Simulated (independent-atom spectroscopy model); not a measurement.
Sb₂Cl₇F₃: electron backscattering and penetration

Material: Sb₂Cl₇F₃, density 2.729 g/cm³ (from a DFT-relaxed cell). Monte Carlo simulation with 6000 electron tracks, free-atom Dirac elastic cross sections and the Joy-Luo stopping power; no straggling, secondaries or channelling.

Input settings:

```yaml
task: "sem"
elements: ["Sb", "Cl", "F"]
counts: [2, 7, 3]
density: 2.729   # g/cm^3
beam_energy: [5, 10, 25]   # keV
tilt: 0   # deg
```

Beam tilt 0° from the normal.

```
beam (keV)  backscatter coefficient  mean exit energy / beam energy  depth holding 99 % of tracks (nm)  median deposition depth (nm)  radius holding 90 % of exits (nm)
         5                     0.27                            0.69                                360                           120                                190
        10                     0.28                            0.69                               1100                           340                                590
        25                     0.29                            0.69                               4900                          1600                               2800
```

Run: 1.5 s of CPU time on 1 thread of Intel(R) Xeon(R) Processor @ 2.60GHz (shared host), peak memory 0.87 GiB.
